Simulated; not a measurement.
```yaml
crystal:
  lattice:
    - [0.0, 2.7361325015, 2.7361325015]
    - [2.7361325015, 0.0, 2.7361325015]
    - [2.7361325015, 2.7361325015, 0.0]
  atoms:
    - { symbol: Cm, position: [0.5, 0.5, 0.5], spin: 6.0 }
    - { symbol: C, position: [0.0, 0.0, 0.0] }
basis:
  ecutwfc: 420
  ecutrho_ratio: 4
kpoints:
  mp_grid: { grid: [4, 4, 4] }
hamiltonian:
  xc: pbe
  hubbard: { sites: [{ species: Cm, l: f, u_eff: 4.0 }] }
scf:
  occupations: { method: gaussian, width: 0.05 }
output:
  forces: true
  stress: true
  eigenvalues: true
  populations: true
  hubbard: { sites: [{ species: Cm, l: f }] }
magnetization:
  spin_polarized: true
```

What does this input ask for?

It asks for a single-point calculation of CmC with PBE+U (U_eff = 4 eV on Cm 5f) (scalar-relativistic), a cutoff of 420 eV (density cutoff 4 times that), a Γ-centred 4×4×4 mesh and Gaussian smearing of 0.05 eV, with collinear spin, starting moments 6.00, 0.00 μB on the atoms in order. Forces, stress and eigenvalues are wanted, and also Löwdin populations, the open shells' occupation matrices.

How large is the problem?

22 valence electrons, 821 plane waves at Γ, 48 symmetry operations and 8 irreducible k-points; it took 11 SCF iterations in all.

Launched as:
```sh
dft run input.yaml --threads 2 --pin off --max-ram 3072MiB --backend cpu --events-out ev --progress --plain --runs-dir out
```

About how long does the run take on 2 threads of Arm Neoverse N1, on a shared host, and how much memory does it need?

About 4 s, with a peak of 0.35 GiB.

The start was a prototype's sites filled with these elements, not a measured cell.
